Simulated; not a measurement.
## What settings do to one calculation: 16-atom supercell of zincblende ZnSe with displaced atoms

unnamed code (PAW, plane waves), atoms fixed. The base input:

```yaml
crystal:
  lattice:
    - [0.000000, 5.633373, 5.633373]
    - [5.633373, 0.000000, 5.633373]
    - [5.633373, 5.633373, 0.000000]
  atoms:
    - { symbol: Zn, position: [0.997568, 0.995519, 0.010123] }
    - { symbol: Zn, position: [0.516160, 0.498013, 0.492776] }
    - { symbol: Zn, position: [0.003320, 0.009888, 0.511241] }
    - { symbol: Zn, position: [0.486031, 0.500916, 0.011892] }
    - { symbol: Zn, position: [0.991701, 0.476559, 0.016651] }
    - { symbol: Zn, position: [0.489311, 0.006293, 0.507594] }
    - { symbol: Zn, position: [0.507772, 0.997827, 0.994104] }
    - { symbol: Zn, position: [0.985394, 0.521268, 0.503077] }
    - { symbol: Se, position: [0.129623, 0.124381, 0.116044] }
    - { symbol: Se, position: [0.608435, 0.626553, 0.630394] }
    - { symbol: Se, position: [0.121111, 0.115401, 0.626618] }
    - { symbol: Se, position: [0.632352, 0.627860, 0.116073] }
    - { symbol: Se, position: [0.122045, 0.648602, 0.114396] }
    - { symbol: Se, position: [0.627262, 0.126247, 0.623512] }
    - { symbol: Se, position: [0.635710, 0.123679, 0.119357] }
    - { symbol: Se, position: [0.126143, 0.611363, 0.624273] }
  symmetry: { detect: false }
kpoints:
  mp_grid: { grid: [1, 1, 1], shift: [0.25, 0.25, 0.25] }
hamiltonian:
  xc: pbesol
scf:
  occupations: { method: fermi_dirac, width: 0.01 }
output:
  forces: true
  eigenvalues: true
  stress: true
  populations: true
```

Command:

```sh
dft run in.yaml --threads 2 --pin off --max-ram 20900MiB --runs-dir r --events-out ev --progress --plain
```

It converged in 10 iterations and 4.5 s of wall time on 2 threads of an EPYC 7R13 processor, on a host shared with other runs; peak host memory 0.81 GiB; largest force component 1.72 eV/Å, pressure 4.11 GPa. The cutoff was the default, 420 eV. The base isn't a converged reference: it has few k points, and its atoms are unrelaxed. Each run below changes the keys shown and caps the iterations.

```
run                                                   changed     ending  iterations  free energy less the base (meV per atom)  rms change of forces (eV/Å)  change of pressure (GPa)  wall time (s, shared host)
  1                             mixing beta 0.03, max_iter 90  converged          11                                       0.0                        0.000                      0.00                     3.6 CPU
  2   n_extra_bands 60, initial_magnetization 1, max_iter 100  converged          14                                       0.0                        0.000                      0.00                      11 CPU
  3                                               max_iter 60  converged          10                                       0.0                        0.000                      0.00                     3.4 CPU
  4  dispersion d3bjatm, initial_magnetization 8, max_iter 70  converged          15                                other zero                        0.001                     -1.74                     9.6 CPU
  5                  accuracy high, width 0.1 eV, max_iter 60  converged          14                                       0.0                        0.000                      0.00                     4.9 CPU
  6     initial_magnetization 8, mixing beta 0.2, max_iter 70  converged          17                                       0.0                        0.000                      0.00                      10 CPU
  7             dispersion d3bjatm, width 1.0 eV, max_iter 80  converged           8                                other zero                        0.184                      1.53                     4.6 CPU
  8                              max_iter 50, total_charge -1  converged          22                                other zero                        0.063                      2.16                     6.3 CPU
  9                      initial_magnetization 2, max_iter 70  converged          14                                       0.0                        0.000                      0.00                     8.4 CPU
 10             width 0.001 eV, n_extra_bands 60, max_iter 60  converged           9                                       0.0                        0.000                      0.00                     4.2 CPU
```

«Other zero»: another functional, charge or dispersion term moves the zero of energy, so the difference says nothing of accuracy.

Which changes leave the result alone, and which of the same physical model moves the forces most?

Among the runs with the same functional, charge and dispersion term, none moves them by over 0.01 eV/Å.
